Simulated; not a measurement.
WS₂:
```xyz
6
Lattice="3.1717 0.0000 0.0000 -1.5859 2.7468 0.0000 0.0000 0.0000 12.5516" Properties=species:S:1:pos:R:3 pbc="T T T"
W      0.0000     1.8312     3.1379
W      1.5859     0.9156     9.4137
S      0.0000     1.8312     7.8532
S      1.5859     0.9156     1.5773
S      1.5859     0.9156     4.6985
S      0.0000     1.8312    10.9743
```

Relaxed with r²SCAN+D4.

Task: Give charges and volumes of the independent atoms from Bader basins, plane-wave PAW r²SCAN+D4.

Result: 

| atom | Bader charge (e) | Bader volume (Å³) |
|---|---|---|
| W1 | +1.46 | 12.7 |
| S3 | -0.73 | 21.0 |

Space group P6_3/mmc. The cell was relaxed with r²SCAN+D4 under the symmetry of its start. The run is not spin-polarised. Scalar-relativistic: spin–orbit coupling is off unless named, which matters more the heavier the elements.

Potentials: the later of the program's two PAW sets.
